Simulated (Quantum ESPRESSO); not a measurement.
```
Cs2NaAlH6
1.0
    0.00000     4.31296     4.31296
    4.31296     0.00000     4.31296
    4.31296     4.31296     0.00000
H Na Al Cs
6 1 1 2
Direct
  0.20876   0.79124   0.79124
  0.79124   0.20876   0.20876
  0.79124   0.20876   0.79124
  0.20876   0.79124   0.20876
  0.79124   0.79124   0.20876
  0.20876   0.20876   0.79124
  0.50000   0.50000   0.50000
  0.00000   0.00000   0.00000
  0.25000   0.25000   0.25000
  0.75000   0.75000   0.75000
```

The geometry is that of Materials Project entry mp-989642, symmetrised and not relaxed again.

Problem. What does LDA (pw.x of Quantum ESPRESSO, ONCV potentials, no spin-orbit coupling) give for the electronic structure near the Fermi level?

Solution. The LDA gap is indirect, 1.76 eV, from X to Γ; the smallest direct gap is 2.22 eV. 

The structure is a Materials Project entry; no match was found in the copy of COD used, and its stability was not checked.
